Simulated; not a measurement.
With DFT-PBEsol with PAW potentials, Zn₃GaNO₃ in the trigonal phase (P3m1; Pearson symbol hP8) relaxes to a = 3.253 Å, c = 10.369 Å. N has 4 nearest neighbours from 1.83 Å (tetrahedral); Zn on 1c has 4 nearest neighbours from 1.97 Å (tetrahedral); O on 1c has 4 nearest neighbours from 1.94 Å (tetrahedral). Its formation energy from the elements is -1.08 eV/atom, with no fitted shifts.

Electronic character: metallic (no gap). Gap from PBEsol with spin–orbit coupling: none (metallic).

The bulk modulus is 139 GPa. The highest mode at Γ lies at 701 cm⁻¹.

The start of the workflow was typed in or built on a structure type; neither database checked (COD, Materials Project) lists it. Its standing as an ambient phase is unchecked. Symmetry was held in the PBEsol relaxation; of distortions, only those at the zone centre were tested. As this level gives no gap, phonon frequencies hold no LO–TO term and depend on the k-mesh and smearing (Fermi–Dirac, 0.1 eV here). The references are the lowest solids computed at this level, not always the standard phases (solids in place of the gases). Spin–orbit coupling is left out wherever it is not named.

Potentials: the earlier of the program's two PAW sets. The files were generated under PBE; for other functionals the program regenerates the frozen cores, and for LDA and PBEsol the local potential too.
